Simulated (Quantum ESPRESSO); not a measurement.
# Electric field gradients in H2O (changed cell)

```xyz
6
Lattice="3.3481 0.0000 0.0000 0.0000 3.3481 0.0000 0.0000 0.0000 3.2399" Properties=species:S:1:pos:R:3 pbc="T T T"
H      1.1205     1.1205     1.0549
H      0.5535     2.7946     2.6749
H      2.2276     2.2276     1.0549
H      2.7946     0.5535     2.6749
O      0.0000     0.0000     0.0686
O      1.6740     1.6740     1.6886
```
The cell was made here from a computed Materials Project entry: O5 and its equivalents moved by 0.04 Å along (0.00, 0.00, 1.00), space group kept. The parent is H2O in P4₂nm; whether this form has been observed was not checked. Stability against distortions was not tested.

Computed: field gradients by the PAW reconstruction of the field gradient on a scalar-relativistic PBE ground state (a modified build of Quantum ESPRESSO, JTH datasets), 30 Ha, k-mesh 7×7×7 through Γ.

```json
[
 {"site": "H (atoms 1, 2, 3, 4)", "site symmetry": "m", "Vzz (10²¹ V/m²)": "2.81", "η_Q": "0.12", "∣C_Q∣ (MHz)": "0.19 (²H)"},
 {"site": "O (atoms 5, 6)", "site symmetry": "2mm", "Vzz (10²¹ V/m²)": "-12.72", "η_Q": "0.73", "∣C_Q∣ (MHz)": "7.87 (¹⁷O)"}
]
```

Quadrupole moments taken as inputs (sizes, barn, from the tables of PySCF and pymatgen): ²H 0.00286, ¹⁷O 0.0256.

Principal values are ordered |Vxx| ≤ |Vyy| ≤ |Vzz|, η = (Vxx − Vyy)/Vzz, and C_Q = eQVzz/h is given by its size. Cores are frozen. Against all-electron runs on small test molecules, this scheme's |Vzz| missed by −3 to +1 % on H, −2 to +6 % on O.
